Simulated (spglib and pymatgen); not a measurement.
A powder of La(GeRu)2 is tetragonal.

Simulated powder pattern, Co Kα, λ = 1.79026 Å (kinematic, ideal powder, no thermal factors, no anomalous dispersion; the 18 strongest lines at most, above 1 %, up to 2θ = 90°):

```
2θ (°)  I/Imax (%)
------  ----------
20.34           13
34.17          4.4
39.33           72
40.09          100
41.35          8.8
49.10           67
53.67          3.9
54.68           19
58.39           12
64.65           34
66.08          8.7
71.97           22
74.55           27
79.69           10
85.24          8.3
85.72           23
86.55          4.4
89.84          5.8
```

Problem. What lattice and cell parameters give these lines?

Solution. Centring I, a = b = 4.3089 Å, c = 10.1415 Å, α = β = γ = 90.00°. Lines: 20.34° (002), 34.17° (110), 39.33° (103), 40.09° (112), 41.35° (004), 49.10° (200), 53.67° (202), 54.68° (114), 58.39° (105), 64.65° (213), 66.08° (204), 71.97° (220), 74.55° (116), 79.69° (215), 85.24° (303), 85.72° (312), 86.55° (224), 89.84° (008). The structure behind the pattern has space group I4/mmm (No. 139); the lines alone need not fix it.

Coordinates from mp-19900 of the Materials Project (computed, not measured). By spglib and pymatgen, symprec 0.01 Å.
